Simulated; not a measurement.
**Question.** Al₃Pt₂ (La2O3 or Ni2Al3 type, space group No. 164) is relaxed with LDA (plane waves, PAW). What lattice parameters of the conventional cell result?

**Answer.** a = 4.176 Å, c = 5.144 Å.

**Question.** Give the free coordinates with the occupied sites.

**Answer.** In one choice of origin and axes:

| atom | site | symmetry | x | y | z |
|---|---|---|---|---|---|
| Al | 1a | -3m. | 0.0000 | 0.0000 | 0.0000 |
| Al | 2d | 3m. | 0.6667 | 0.3333 | 0.3534 |
| Pt | 2d | 3m. | 0.3333 | 0.6667 | 0.1647 |

Space group P-3m1 (La2O3 or Ni2Al3 type). The first step of the workflow began from a Materials Project structure, measured or hypothetical; the Crystallography Open Database copy checked does not list it. Whether it is the stable phase at ambient conditions was not checked. The LDA relaxation kept the symmetry of its start; whether a distortion lowers the energy is not shown. No spin polarisation was allowed. Axis ratios of metals converge slowly with the k-mesh, so a and c are less sure than the volume. Scalar-relativistic: spin–orbit coupling is off unless named, which matters more the heavier the elements.

Potentials: the later of the program's two PAW sets.
